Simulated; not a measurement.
The computed numbers are results of PBEsol, scalar-relativistic (collinear spin) in a plane-wave PAW code at 420 eV, Γ-centred 8×8×8 mesh, 0.05 eV Gaussian smearing; PAW files: the program's generated set soft_2.

A compound MgX has these computed properties.

- Space group: Fd-3m (No. 227)
- Conventional cell: a = 7.169 Å, b = 7.169 Å, c = 7.169 Å, α = 90.00°, β = 90.00°, γ = 90.00°
- Volume: 23.03 Å³/atom
- Band gap: zero (metallic)
- Density of states at the Fermi level: about 2 states/(eV·atom)
- Magnetic state: non-magnetic (the starting moments died out)
- Site spin moments: none
- f electrons (orthogonalised atomic orbitals): X 1.69
- Formation energy from the elements (0 K, uncorrected): 0.54 eV/atom (unstable against the elements)

Sites: X on 8a, Mg on 8b.

Q: Which element is X?
A. Pa
B. Fr
C. Bi
D. Ac

A: A. X is Pa, so the compound is MgPa.

The cell came from substitution into a structure type; no database entry of this phase was matched, which doesn't show that none exists.

For elements this heavy, spin–orbit coupling would shift levels and gaps; it isn't included here. The starting moments died out; a magnetic state reached from other starts isn't excluded.

Run times: 5 of the runs behind this (inputs of 4 atoms) took 14 to 34 s of wall time each (median 15 s), on 4 threads (processor not recorded). The program was a development build.
